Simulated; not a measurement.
According to the unnamed program at the r²SCAN level (PAW), SiC in the hexagonal phase (P6_3mc; Pearson symbol hP16) relaxes to a = 3.079 Å, c = 20.137 Å. Si on 2b has 4 nearest neighbours from 1.89 Å (tetrahedral); C on 2b has 4 nearest neighbours from 1.89 Å (tetrahedral); C on 2a has 4 nearest neighbours from 1.88 Å (tetrahedral); C on 2b has 4 nearest neighbours from 1.88 Å (tetrahedral). Against the elements it lies at -0.30 eV/atom, with no fitted shifts.

It is gapped at this level: 2.13 eV (indirect). The valence maximum lies at Γ and the conduction minimum at M (3 equivalent valleys). The screened hybrid HSE06 puts the gap at 2.65 eV. The electron mass is 0.23, 0.51, 0.55 mₑ (principal values).

An equation-of-state fit gives a bulk modulus of 2270 kbar. The relaxed-ion elastic constants in GPa are C11 = 522, C12 = 111, C13 = 52.0, C33 = 575, C44 = 176. The elastic constants imply a Debye temperature near 1190 K. Perturbation theory gives ε∞ = 6.54 (xx = yy), 6.70 (zz). Letting the ions move raises it to ε0 = 9.79 (xx = yy), 10.1 (zz). Born charges are Si +2.66 to +2.76, C -2.74 to -2.71 e. Without the LO–TO term the highest mode at Γ lies at 965 cm⁻¹. Bader charges are Si +2.87 to +2.88, C -2.88 to -2.87 e.

The workflow started from an entry of the Crystallography Open Database (COD). Its sites differ from those of the usual phase in this space group: another stacking or structure type. The cell was relaxed with r²SCAN under the symmetry of its start; of distortions, only those at the zone centre were tested. The references are the lowest solids computed at this level, not always the standard phases.

Potentials: the later of the program's two PAW sets.
